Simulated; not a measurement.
BAs:
```
BAs
1.0
    5.83712     0.00000     0.00000
    0.00000     5.83712     0.00000
    0.00000     0.00000     3.36198
B As
4 4
Direct
  0.32271   0.67729   0.00000
  0.67729   0.32271   0.00000
  0.82271   0.82271   0.50000
  0.17729   0.17729   0.50000
  0.31841   0.31841   0.00000
  0.68159   0.68159   0.00000
  0.18159   0.81841   0.50000
  0.81841   0.18159   0.50000
```

Tensor components refer to the Cartesian frame of this cell.

**Question.** Give the high-frequency dielectric tensor and the Born effective charge tensors of the independent atoms from DFPT, plane-wave PAW PBEsol.

**Answer.** 
ε∞:
```
9.86  0.00  0.00
0.00  9.86  0.00
0.00  0.00  8.74
```
Z* of atom 1 (B), rows: field, columns: displacement, in e:
```
-0.40  -0.16   0.00
-0.16  -0.40   0.00
 0.00   0.00  -0.48
```
Z* of atom 5 (As), rows: field, columns: displacement, in e:
```
0.40  0.16  0.00
0.16  0.40  0.00
0.00  0.00  0.48
```

Space group P4_2/mnm. The start of the workflow was typed in or built on a structure type; neither database checked (COD, Materials Project) lists it. It is not the phase usual at ambient conditions (space group No. 216). Symmetry was held in the PBEsol relaxation; phonons on a q-mesh show no instability. Spin–orbit coupling is left out wherever it is not named.

Potentials: the later of the program's two PAW sets.
